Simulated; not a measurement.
SiTe (P4/nmm), relaxed and computed with several functionals (plane waves, PAW).

```tsv
functional	a (Å)	c (Å)	V (Å³/atom)	ΔH_f (eV/atom)
LDA	4.918	3.934	23.78	0.44
r²SCAN+D4	5.080	4.220	27.22	0.54
PBE+D3(BJ)	5.022	4.005	25.25	0.42
```

Typed or built starts, not in the databases checked: SiTe, P4/nmm (Si on 2c, Te on 2a). Weakly bound layers, chains or molecules computed without a dispersion correction, so cells and soft constants are ill determined: SiTe, P4/nmm (Si on 2c, Te on 2a) with LDA. All cells were relaxed under the symmetry of their starts (and spin orders); stability against distortions was not tested throughout. Scalar-relativistic: spin–orbit coupling is off unless named, which matters more the heavier the elements.

Potentials: the later of the program's two PAW sets.

The program is a plane-wave DFT code.

Formation energies count from the lowest solids of the elements computed at the same level, not from gases.
